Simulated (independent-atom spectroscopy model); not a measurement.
**Electron backscattering and penetration of ErCoSi**

Material: ErCoSi, density 8.807 g/cm³ (from a DFT-relaxed cell). Monte Carlo simulation with 6000 electron tracks, free-atom Dirac elastic cross sections and the Joy-Luo stopping power; no straggling, secondaries or channelling.

Beam tilt 60° from the normal.

```csv
beam (keV),backscatter coefficient,mean exit energy / beam energy,depth holding 99 % of tracks (nm),median deposition depth (nm),radius holding 90 % of exits (nm)
3,0.54,0.76,53,12,32
5,0.55,0.78,110,27,65
50,0.59,0.82,4300,1200,2500
```

Run: 1.5 s of CPU time on 1 thread of Intel(R) Xeon(R) Processor @ 2.60GHz (shared host), peak memory 0.87 GiB.
